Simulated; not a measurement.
Q: Each is relaxed and computed with DFT-r²SCAN with PAW potentials. Which is the only one with a gap?
A) Nb2GaC, P6_3/mmc (Nb on 4f, Ga on 2d, C on 2a)
B) Tb3GaC, anti-perovskite
C) Na2CO3, C2/m (Pearson symbol mS24)
D) Sc3RuC4, C2/m (Pearson symbol mS32)

A: C, Na2CO3, C2/m (Pearson symbol mS24). Na2CO3: gap 4.84 eV (indirect); Sc3RuC4: metal; Tb3GaC: metal; Nb2GaC: metal. Caveat: open 4f shells can settle in a state that is not the lowest. Spin orders computed, not proven ground states: Tb3GaC, anti-perovskite ferromagnetic. Standing as an ambient phase not checked: Na2CO3, C2/m (Pearson symbol mS24); Sc3RuC4, C2/m (Pearson symbol mS32); Tb3GaC, anti-perovskite; Nb2GaC, P6_3/mmc (Nb on 4f, Ga on 2d, C on 2a). Perhaps ordered models of mixed-site phases: Sc3RuC4, C2/m (Pearson symbol mS32). All cells were relaxed under the symmetry of their starts (and spin orders); stability against distortions was not tested throughout. Rows with no word on spin ran without spin polarisation. No Hubbard U is applied. Scalar-relativistic: spin–orbit coupling is off unless named, which matters more the heavier the elements.

Potentials: the later of the program's two PAW sets.
